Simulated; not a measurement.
**A C vacancy in zincblende SiC, 63 atoms, charge +2**

The calculation used an electronic-structure code, DFT, PBEsol, PAW, plane waves.

Command:

```sh
dft run in.yaml --threads 4 --pin off --max-ram 61750MiB --runs-dir r --events-out ev --progress --plain --backend cuda --devices 0, --max-vram 37GiB
```

The input less its lattice and atoms:

```yaml
crystal:
  symmetry: { detect: false }
kpoints:
  mp_grid: { grid: [1, 1, 1], shift: [0.25, 0.25, 0.25] }
hamiltonian:
  xc: pbesol
total_charge: 2
scf:
  occupations: { method: fermi_dirac, width: 0.01 }
relax:
  f_tol: 0.03
  max_steps: 80
  escape_saddle: false
  adjacent_minimum: "off"
output:
  forces: true
  eigenvalues: true
  populations: true
  charged_corrections: { epsilon: 9.7 }
```

Start:

```xyz
63
Lattice="8.7137 0.0000 0.0000 0.0000 8.7137 0.0000 0.0000 0.0000 8.7137" Properties=species:S:1:pos:R:3 pbc="T T T"
Si    0.0091    0.0189    0.0507
Si    8.7043    0.0100    4.3494
Si    8.6899    4.3641    0.0193
Si    0.0201    4.3586    4.3641
Si    4.3675    0.0231    8.7109
Si    4.3707    8.7131    4.3393
Si    4.3561    4.3743    0.0220
Si    4.3867    4.3491    4.3665
Si    2.1745    2.1653    0.0108
Si    2.2322    2.1615    4.3641
Si    2.1688    6.5450    0.0113
Si    2.1782    6.5089    4.3878
Si    6.5405    2.1692    8.6887
Si    6.5619    2.1961    4.3439
Si    6.5080    6.5624    0.0201
Si    6.5497    6.5075    4.3643
Si    2.1932    0.0063    2.1610
Si    2.1836    8.7107    6.5555
Si    2.1981    4.3507    2.2075
Si    2.1673    4.3533    6.5421
Si    6.5207    0.0576    2.1455
Si    6.5475    8.6932    6.5636
Si    6.5339    4.3820    2.2100
Si    6.5570    4.3622    6.5644
Si    8.7129    2.1489    2.1669
Si    0.0122    2.2014    6.5283
Si    8.7020    6.5311    2.1319
Si    8.6941    6.5282    6.5305
Si    4.3792    2.1961    2.2175
Si    4.3611    2.1837    6.5387
Si    4.3677    6.4979    2.1678
Si    4.3658    6.5191    6.5380
C     1.0861    1.0657    1.0894
C     1.1230    1.0946    5.4441
C     1.0853    5.4292    1.1075
C     1.1118    5.4297    5.4297
C     5.4271    1.0702    1.0949
C     5.4147    1.1132    5.4342
C     5.4586    5.4739    1.0635
C     3.2835    3.2895    1.0744
C     3.2246    3.2536    5.4671
C     3.2805    7.6278    1.0971
C     3.2444    7.6375    5.4211
C     7.6156    3.2722    1.0838
C     7.6760    3.2690    5.4675
C     7.6040    7.5988    1.0761
C     7.6027    7.6212    5.4754
C     3.2267    1.0997    3.2887
C     3.2971    1.0682    7.6122
C     3.2532    5.4689    3.2358
C     3.2706    5.4454    7.6018
C     7.6473    1.0660    3.2538
C     7.5993    1.1028    7.6181
C     7.6395    5.4150    3.2590
C     7.6241    5.4532    7.6148
C     1.0974    3.2583    3.2519
C     1.1301    3.2442    7.6538
C     1.0759    7.6482    3.2798
C     1.1007    7.5984    7.6143
C     5.4633    3.3124    3.2771
C     5.4394    3.2862    7.6169
C     5.4654    7.6340    3.2649
C     5.4686    7.6130    7.6378
```

Steps:

```csv
step,energy less the first (eV),largest force component (eV/Å)
start,0.000,1.969
1,-1.173,1.069
2,-1.563,0.098
3,-1.567,0.065
4,-1.567,0.056
5,-1.568,0.039
6,-1.569,0.002
```

A structure on the way, about -1.57 eV from the start:

```xyz
63
Lattice="8.7137 0.0000 0.0000 0.0000 8.7137 0.0000 0.0000 0.0000 8.7137" Properties=species:S:1:pos:R:3 pbc="T T T"
Si    0.0054    0.0015    0.0039
Si    0.0049    0.0033    4.3506
Si    0.0063    4.3485    0.0042
Si    0.0145    4.3560    4.3578
Si    4.3528    0.0034    0.0050
Si    4.3592    0.0117    4.3582
Si    4.3604    4.3562    0.0125
Si    4.2940    4.2906    4.2911
Si    2.1807    2.1773    0.0041
Si    2.1767    2.1735    4.3468
Si    2.1760    6.5489    0.0069
Si    2.1679    6.5329    4.3572
Si    6.5532    2.1721    0.0069
Si    6.5355    2.1648    4.3573
Si    6.5378    6.5338    0.0100
Si    6.6030    6.5991    4.2906
Si    2.1803    0.0024    2.1798
Si    2.1760    0.0060    6.5506
Si    2.1767    4.3463    2.1742
Si    2.1694    4.3561    6.5338
Si    6.5513    0.0055    2.1745
Si    6.5382    0.0075    6.5362
Si    6.5362    4.3558    2.1671
Si    6.6050    4.2879    6.6020
Si    0.0053    2.1767    2.1780
Si    0.0097    2.1719    6.5504
Si    0.0087    6.5482    2.1732
Si    0.0115    6.5337    6.5351
Si    4.3497    2.1735    2.1741
Si    4.3601    2.1654    6.5334
Si    4.3594    6.5326    2.1659
Si    4.2917    6.6017    6.6031
C     1.0959    1.0920    1.0934
C     1.0954    1.0914    5.4438
C     1.0950    5.4439    1.0924
C     1.0927    5.4472    5.4492
C     5.4473    1.0927    1.0929
C     5.4516    1.0882    5.4496
C     5.4508    5.4473    1.0913
C     3.2746    3.2720    1.0943
C     3.2832    3.2790    5.4600
C     3.2733    7.6271    1.0928
C     3.2765    7.6182    5.4344
C     7.6299    3.2710    1.0933
C     7.6222    3.2728    5.4335
C     7.6284    7.6264    1.0916
C     7.6226    7.6188    5.4598
C     3.2758    1.0936    3.2730
C     3.2740    1.0922    7.6275
C     3.2822    5.4595    3.2810
C     3.2771    5.4329    7.6204
C     7.6293    1.0919    3.2718
C     7.6299    1.0892    7.6270
C     7.6230    5.4325    3.2749
C     7.6223    5.4589    7.6210
C     1.0967    3.2716    3.2727
C     1.0951    3.2710    7.6270
C     1.0935    7.6263    3.2723
C     1.0921    7.6256    7.6268
C     5.4618    3.2792    3.2812
C     5.4366    3.2732    7.6205
C     5.4349    7.6184    3.2756
C     5.4617    7.6196    7.6218
```

End:

```xyz
63
Lattice="8.7137 0.0000 0.0000 0.0000 8.7137 0.0000 0.0000 0.0000 8.7137" Properties=species:S:1:pos:R:3 pbc="T T T"
Si    0.0060    0.0026    0.0041
Si    0.0067    0.0033    4.3514
Si    0.0067    4.3499    0.0048
Si    0.0147    4.3567    4.3582
Si    4.3534    0.0033    0.0048
Si    4.3601    0.0114    4.3582
Si    4.3601    4.3568    0.0128
Si    4.2839    4.2805    4.2819
Si    2.1807    2.1772    0.0037
Si    2.1759    2.1726    4.3472
Si    2.1765    6.5499    0.0072
Si    2.1687    6.5334    4.3585
Si    6.5533    2.1731    0.0072
Si    6.5368    2.1653    4.3585
Si    6.5383    6.5349    0.0102
Si    6.6019    6.5985    4.2948
Si    2.1806    0.0023    2.1787
Si    2.1766    0.0057    6.5513
Si    2.1760    4.3457    2.1740
Si    2.1687    4.3570    6.5349
Si    6.5533    0.0057    2.1746
Si    6.5383    0.0087    6.5363
Si    6.5368    4.3570    2.1667
Si    6.6020    4.2932    6.6001
Si    0.0057    2.1773    2.1787
Si    0.0091    2.1731    6.5514
Si    0.0091    6.5499    2.1746
Si    0.0121    6.5349    6.5364
Si    4.3491    2.1726    2.1740
Si    4.3604    2.1653    6.5349
Si    4.3604    6.5334    2.1668
Si    4.2968    6.5984    6.5999
C     1.0949    1.0916    1.0930
C     1.0952    1.0918    5.4448
C     1.0952    5.4433    1.0933
C     1.0928    5.4476    5.4491
C     5.4467    1.0918    1.0933
C     5.4510    1.0895    5.4491
C     5.4510    5.4476    1.0909
C     3.2744    3.2710    1.0934
C     3.2826    3.2791    5.4592
C     3.2746    7.6259    1.0929
C     3.2779    7.6180    5.4343
C     7.6293    3.2712    1.0929
C     7.6214    3.2744    5.4343
C     7.6289    7.6256    1.0907
C     7.6232    7.6198    5.4600
C     3.2743    1.0919    3.2724
C     3.2746    1.0914    7.6274
C     3.2826    5.4577    3.2806
C     3.2778    5.4328    7.6195
C     7.6294    1.0914    3.2727
C     7.6289    1.0893    7.6270
C     7.6214    5.4328    3.2759
C     7.6232    5.4585    7.6213
C     1.0953    3.2710    3.2724
C     1.0948    3.2712    7.6274
C     1.0948    7.6260    3.2727
C     1.0927    7.6256    7.6270
C     5.4612    3.2792    3.2806
C     5.4362    3.2744    7.6195
C     5.4362    7.6180    3.2759
C     5.4619    7.6198    7.6212
```

Self-consistency was reached.

Time: 12 s of wall time on one NVIDIA H100 with 4 processor threads, on a host shared with other runs; peak host memory 1.1 GiB.

Problem. How much energy did the relaxation gain, and which atom moved most?

Solution. 1.57 eV in 6 steps, from a start with small random displacements; atom 8 (Si) moved 0.15 Å, the median atom 0.03 Å (drift of the whole cell removed).
